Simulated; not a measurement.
# V2NS2 as a free-standing sheet: computed properties

V2NS2:
```xyz
5
Lattice="3.0720 0.0000 0.0000 -1.5360 2.6605 0.0000 0.0000 0.0000 37.0000" Properties=species:S:1:pos:R:3 pbc="T T F"
S      0.0000     1.7736    15.8836
V      1.5360     0.8868    17.4567
N      0.0000     0.0000    18.5000
V      0.0000     1.7736    19.5433
S      1.5360     0.8868    21.1164
```
Free-standing layer in the xy plane with vacuum along z and no interaction between images.

Method: PBE (plane waves, PAW). Lattice and atoms are relaxed at this level; other levels are named.

Structure:

```yaml
In-plane lattice: a = 3.072 Å
distance_between_the_outermost_nuclei: 5.23 Å
```

Electronic structure:

```yaml
electronic_character: metallic
work_function: 5.36 eV
```

Phonons:

```yaml
highest_zone_centre_frequency: 560 cm⁻¹
Dynamical stability at Γ: no clearly imaginary mode
```

Space group P-3m1 (M2XT2 MXene (fcc sites)-type). The layer was typed in or built on a layer type; whether it exists free-standing was not checked. Symmetry was held in the PBE relaxation. The workflow began spin-polarised and lost its moments. As this level gives no gap, phonon frequencies hold no LO–TO term and depend on the k-mesh and smearing (Fermi–Dirac, 0.1 eV here).

Potentials: the later of the program's two PAW sets.
